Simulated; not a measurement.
Phonons of a relaxed structure of Zr by density-functional perturbation theory (low response-accuracy setting, no LO–TO term) at Γ and zone-boundary points with q components 0 or ½ of the primitive reciprocal vectors. Calculation: PBE (plane waves to 420 eV, PAW, scalar-relativistic). Γ-centred k-mesh 18×18×10, Fermi–Dirac smearing 0.05 eV. The values are rounded to 5 cm⁻¹; in metals and narrow-gap cells they move by 10 % and more with mesh and smearing.

```
CELL_PARAMETERS angstrom
      3.23171     0.00000     0.00000
     -1.61585     2.79874     0.00000
      0.00000     0.00000     5.17414
ATOMIC_POSITIONS crystal
  Zr 0.66667 0.33333 0.25000
  Zr 0.33333 0.66667 0.75000
```

Space group P6₃/mmc (No. 194), hcp (Mg type).

```json
[
 {"q": "Γ", "wavenumbers (cm⁻¹; i marks imaginary)": "0 (×3), 75 (×2), 145"},
 {"q": "M (½, 0, 0)", "wavenumbers (cm⁻¹; i marks imaginary)": "75 (×2), 150, 155, 175 (×2)"},
 {"q": "A (0, 0, ½)", "wavenumbers (cm⁻¹; i marks imaginary)": "50 (×4), 135 (×2)"},
 {"q": "L (½, 0, ½)", "wavenumbers (cm⁻¹; i marks imaginary)": "120 (×2), 125 (×2), 185 (×2)"}
]
```

What do these wavenumbers say about the structure?

No instability shows at these points (nothing beyond 15i cm⁻¹, the threshold used here). Other wavevectors were not sampled, so this does not prove stability.

No spin polarisation in the result.
